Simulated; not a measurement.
# Ca2OsN3: field gradients at two levels of theory

Cell: a Materials Project structure (computed, not necessarily an observed phase), taken as it stands.

```cif
data_Ca2OsN3
_symmetry_space_group_name_H-M 'Cmce'
_symmetry_Int_Tables_number 64
_cell_length_a 5.5696
_cell_length_b 10.8039
_cell_length_c 12.0467
_cell_angle_alpha 90.000
_cell_angle_beta 90.000
_cell_angle_gamma 90.000
loop_
_atom_site_label
_atom_site_type_symbol
_atom_site_symmetry_multiplicity
_atom_site_Wyckoff_symbol
_atom_site_fract_x
_atom_site_fract_y
_atom_site_fract_z
Ca1 Ca 8 f 0.0000 0.4515 0.6405
Ca5 Ca 8 f 0.0000 0.1375 0.5763
Os Os 8 f 0.0000 0.2554 0.8447
N13 N 8 f 0.0000 0.1541 0.9726
N17 N 8 f 0.0000 0.4302 0.8651
N21 N 8 e 0.7500 0.2055 0.7500
```

One atom of each set is listed; the run and its k-mesh use a cell of 24 atoms with edges of 6.08, 6.08, 12.05 Å.

First run. Level of theory: DFT, PBE, plane waves and PAW, scalar-relativistic, 420 eV cutoff, Γ-centred 6×6×3 k-points, Fermi–Dirac smearing 0.05 eV.

```csv
site,V_zz (10²¹ V/m²),η
Ca1,-3.01,0.11
Ca5,-3.05,0.68
Os,4.55,0.64
N13,0.72,1.00
N17,0.59,0.21
N21,1.52,0.71
```

Second run. The same atoms and settings, except that the functional is r2SCAN, the cutoff is 500 eV and the mesh is 7×7×3.

**Question.** What does the second run give?

**Answer.** 

```tsv
site	V_zz	η	change of V_zz
Ca1	-3.13	0.18	-0.12
Ca5	-3.10	0.69	-0.05
Os	5.51	0.13	+0.96
N13	0.99	0.87	+0.27
N17	0.75	0.45	+0.16
N21	1.66	0.79	+0.14
```

The largest change of V_zz is on Os, from 4.55 to 5.51. In per cent, |V_zz| changes by +1 to +4 on Ca, +21 on Os (all sites that start above 2). Where |V_zz| stays above 0.1 and the axes keep their order, η moves most on Os, from 0.64 to 0.13. On N17 V_xx and V_yy change places (or their axes turn by over 50°), so the two values of η hide a larger change.

Spin–orbit coupling is left out, which by the program's warning shifts gradients at and beside heavy atoms such as Os by some per cent, and by up to a factor of two.
For the second run: The largest force is 0.5 eV/Å, so the atoms aren't at the calculated equilibrium and relaxing them would move these values.

Time and hardware: of two timed runs behind this (inputs of 24 atoms), the shorter needed 2.1 min of wall time and the longer 4.8 min, on 2 threads of Intel Xeon at 2.5 GHz (Skylake/Cascade Lake). Launch command: `dft run input.yaml --threads 2 --pin off --max-ram 5120MiB --backend cpu --events-out ev --progress --plain --runs-dir out`. The hosts were shared, and the program was a development build.
